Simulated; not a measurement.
A generated cell, not matched to a known phase here, of ZnGeS₂: I-42d (No. 122), tI16, chalcopyrite type; a = 5.8925 Å, b = 5.8925 Å, c = 10.4726 Å, α = 90.00°, β = 90.00°, γ = 90.00°; Zn 4a (0.000, 0.000, 0.000); Ge 4b (0.000, 0.000, 0.500); S 8d (0.250, 0.290, 0.375). Level of theory: PBEsol (plane waves to 420 eV, PAW, scalar-relativistic). Element references, the lowest calculated here: S (Fddd), Zn (P6₃/mmc), Ge (Fd-3m).

Total energies (eV/atom, σ → 0; comparable only within this code, potentials and settings):

```json
[
 {"phase": "ZnGeS2 (I-42d)", "E (eV/atom)": "-2326.372"},
 {"phase": "S (Fddd)", "E (eV/atom)": "-884.892"},
 {"phase": "Zn (P6₃/mmc)", "E (eV/atom)": "-3280.906"},
 {"phase": "Ge (Fd-3m)", "E (eV/atom)": "-4253.504"}
]
```

What is the formation energy of this I-42d form of ZnGeS2 from the elements?

E_f = -2326.372 − [1 × (-3280.906) + 1 × (-4253.504) + 2 × (-884.892)] / 4 = -0.32 eV/atom (-1.3 eV per formula unit).

A lower structure of this composition may exist.

Static energies, no anion corrections, no zero-point energy. Values are rounded to 0.01 eV/atom. Not shown to be the ambient phase of their composition (a lower form may be missing, and a cell relaxed within its start's symmetry can be a saddle point): ZnGeS2 (I-42d). The compounds carry no spin polarisation.
